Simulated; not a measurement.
The cell below belongs to a search over invented structures; it isn't taken from experiment.

Input and command of a plane-wave DFT calculation:

```yaml
crystal:
  lattice:
    - [5.2132190214, 0.0, -0.0247869828]
    - [0.0, 6.1263757055, 0.0]
    - [-0.5201861872, 0.0, 5.3237585947]
  atoms:
    - { symbol: Cd, position: [0.5, 0.3263860522, 0.75] }
    - { symbol: Cd, position: [0.5, 0.6736139478, 0.25] }
    - { symbol: Te, position: [0.0, 0.1538413409, 0.25] }
    - { symbol: Te, position: [0.0, 0.8461586591, 0.75] }
    - { symbol: O, position: [0.7534237786, 0.3599349697, 0.1101580292] }
    - { symbol: O, position: [0.2465762214, 0.3599349697, 0.3898419708] }
    - { symbol: O, position: [0.797621543, 0.0957091558, 0.5513447168] }
    - { symbol: O, position: [0.202378457, 0.0957091558, 0.9486552832] }
    - { symbol: O, position: [0.2465762214, 0.6400650303, 0.8898419708] }
    - { symbol: O, position: [0.7534237786, 0.6400650303, 0.6101580292] }
    - { symbol: O, position: [0.202378457, 0.9042908442, 0.4486552832] }
    - { symbol: O, position: [0.797621543, 0.9042908442, 0.0513447168] }
basis:
  ecutwfc: 420
kpoints:
  mp_grid: { grid: [8, 6, 8] }
hamiltonian:
  xc: pbe
scf:
  occupations: { method: gaussian, width: 0.02 }
output:
  forces: true
  stress: true
  eigenvalues: true
relax:
  adjacent_minimum: "off"
  f_tol: 0.01
  max_steps: 30
  cell: { stress_tol: 0.1, fix: [volume] }
```

```bash
dft run input.yaml --threads 1 --pin off --max-ram 2560MiB --backend cpu --events-out ev --progress --plain --runs-dir out
```

Processor: Intel(R) Xeon(R) Platinum 8375C CPU @ 2.90GHz (Ice Lake), 1 thread, on a host shared with other jobs.

**Question.** Estimate time, memory and problem size.

**Answer.** About 6.8 min, peak memory 1.3 GiB. It solves 72 bands at 136 k points (after reduction by symmetry) with about 3335 plane waves, in 38 SCF iterations over 6 ionic steps.
